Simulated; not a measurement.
La2O3 (La2O3 or Ni2Al3 type, P-3m1) under volume change, DFT-HSE06 with PAW potentials, shape and atoms relaxed at each volume.

```
V (Å³/atom)  E − E(relaxed) (meV/atom)  P (GPa)  gap on the k-mesh (eV)
-----------  -------------------------  -------  ----------------------
14.862                            55.8    13.05                    5.25
15.352                            23.7     8.12                    5.29
15.842                             5.7     3.79                    5.30
16.332                             0.0     0.00                    5.29
16.822                             5.1    -3.29                    5.26
17.312                            19.6    -6.12                    5.23
17.801                            42.2    -8.59                    5.17
```

### Question
What does a third-order Birch–Murnaghan fit give for V₀, B₀ and B′?

### Answer
V₀ = 16.33 Å³/atom, B₀ = 117 GPa, B′ = 3.6.

The cell was relaxed with HSE06 under the symmetry of its start. Scalar-relativistic: spin–orbit coupling is off unless named, which matters more the heavier the elements.

Potentials: the earlier of the program's two PAW sets. The files were generated under PBE; for other functionals the program regenerates the frozen cores, and for LDA and PBEsol the local potential too.
